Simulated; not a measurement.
Given:

ZrTa:
```
ZrTa
1.0
    0.00000     2.82124     2.82124
    2.82124     0.00000     2.82124
    2.82124     2.82124     0.00000
Ta Zr
1 1
Direct
  0.00000   0.00000   0.00000
  0.50000   0.50000   0.50000
```

This is the r²SCAN-relaxed structure.

All from plane-wave PAW r²SCAN, unless another level is named. Estimate the formation energy from the elements (no fitted shifts).

1250 meV/atom.

Give the density of states at the Fermi level.

2.0 states/eV per atom (mean over ±0.08 eV).

Space group Fm-3m (rock salt). The start of the workflow was typed in or built on a structure type; neither database checked (COD, Materials Project) lists it. Whether it is the stable phase at ambient conditions was not checked. Symmetry was held in the r²SCAN relaxation. At this level the phase is mechanically unstable. The run is not spin-polarised. Its formation energy is positive at this level, so this hypothetical phase is also unstable against decomposition into the elements. The references are the lowest solids computed at this level, not always the standard phases. Spin–orbit coupling is left out wherever it is not named.

Potentials: the earlier of the program's two PAW sets. The files were generated under PBE; for other functionals the program regenerates the frozen cores, and for LDA and PBEsol the local potential too.
